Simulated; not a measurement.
One crystal and one scan (scan of one atom of the cell) at two levels, r2SCAN+rVV10 (plane waves to 500 eV, PAW, scalar-relativistic) and PBE-D3(BJ) (plane waves to 420 eV, PAW, scalar-relativistic), each from its own relaxed cell and on its own mesh. The cell shown is that of r2SCAN+rVV10.

Starting cell, MoS2 (3R-MoS2 type, space group R3m):

```
MoS2
1.0
    1.58770     0.91666     6.19534
   -1.58770     0.91666     6.19534
    0.00000    -1.83332     6.19534
Mo S
1 2
Direct
  0.00000   0.00000   0.00000
  0.75029   0.75029   0.75029
  0.58300   0.58300   0.58300
```

In each cell atom 1 (Mo, nearest neighbour S at 2.403 Å; its periodic images, 3.2 Å or more away, move with it) moves by s·(0.000, 0.000, 1.000) (along Cartesian z), the rest being held.

E stands for the smeared free energy. MoS2 is run without spin polarisation. MoS2 was relaxed with its symmetry unable to fall. The PAW data are the program's earlier set. This is one of several known forms of MoS2; the measured ambient cells at hand have space group No. 194. As the smearing reaches across the gap at some points, energies and forces of such displacements shift with the k mesh and the smearing. Percentages come from the unrounded values. Both scans cover s from -0.720 to 0.720 Å.

Results of r2SCAN+rVV10:

- Lattice constant a (Å) = 3.175
- Lattice constant c (Å) = 18.59
- Relaxed volume (Å³/atom) = 18.03
- Band gap of the relaxed cell, no spin-orbit coupling (eV) = 1.02
- Energy at s = 0.720 Å (meV/cell) = 5513
- Force along the line at s = -0.720 Å (eV/Å) = 11.99
- Force constant k = d²E/ds² at s = 0 (finite differences) (eV/Å²) = 31.66
- Shape of the curve = a single well with its minimum at or next to zero displacement

### Question
What does PBE-D3(BJ) give for the same quantities?

### Answer
```tsv
quantity	PBE-D3(BJ)	r2SCAN+rVV10 − PBE-D3(BJ)
Lattice constant a (Å)	3.153	+0.022 (+0.7 %)
Lattice constant c (Å)	17.99	+0.60 (+3.3 %)
Relaxed volume (Å³/atom)	17.22	+0.81 (+4.7 %)
Band gap of the relaxed cell, no spin-orbit coupling (eV)	0.77	+0.25 (+33 %)
Energy at s = 0.720 Å (meV/cell)	5567	-54 (-1.0 %)
Force along the line at s = -0.720 Å (eV/Å)	12.48	-0.49 (-3.9 %)
Force constant k = d²E/ds² at s = 0 (finite differences) (eV/Å²)	30.91	+0.75 (+2.4 %)
```

r2SCAN+rVV10 gives the higher value for: lattice constant a; lattice constant c; relaxed volume; band gap of the relaxed cell, no spin-orbit coupling; force constant k = d²E/ds² at s = 0. r2SCAN+rVV10 gives the lower value for: force along the line at s = -0.720 Å. They agree on: energy at s = 0.720 Å (within 1.5 %). Both give the same shape of the curve: a single well with its minimum at or next to zero displacement. Neither level is exact: the differences show how much the result hangs on the functional.

(For displaced atoms, the force is minus the slope of the energy, and its curvature is a force constant, which sets phonon frequencies.)
